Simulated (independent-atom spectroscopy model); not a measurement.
# Angle-resolved photoemission from 2.5 nm Ni on GaAs

Simulated: angle-resolved photoelectron peak ratio of a uniform film on a substrate, with effective attenuation lengths from TPP-2M inelastic mean free paths (nominal band gaps) corrected for elastic scattering by the single-scattering albedo, Dirac-Hartree-Slater cross sections, magic-angle geometry in the dipole approximation. Angles are from the surface normal. Film Ni (8.68 g/cm³) on GaAs (5.32 g/cm³), photon energy 5414.7 eV, peaks Ni 2s (film) and As 2p3/2 (substrate).

Attenuation lengths: 4.52 nm for the film peak in the film, 4.23 nm for the substrate peak in the film and 6.23 nm in the substrate.

The ratio is R = R∞·[1 − exp(−d/(L_f cos θ))]/exp(−d/(L_s cos θ)), with L_f and L_s the first two lengths and R∞ = 1.725 the ratio of the bulk signals, which holds the third.

```
emission angle (°)  film/substrate ratio
                 0                  1.32
                10                  1.35
                20                  1.44
                30                  1.61
                40                  1.92
                45                  2.16
                50                  2.50
                55                  2.99
```
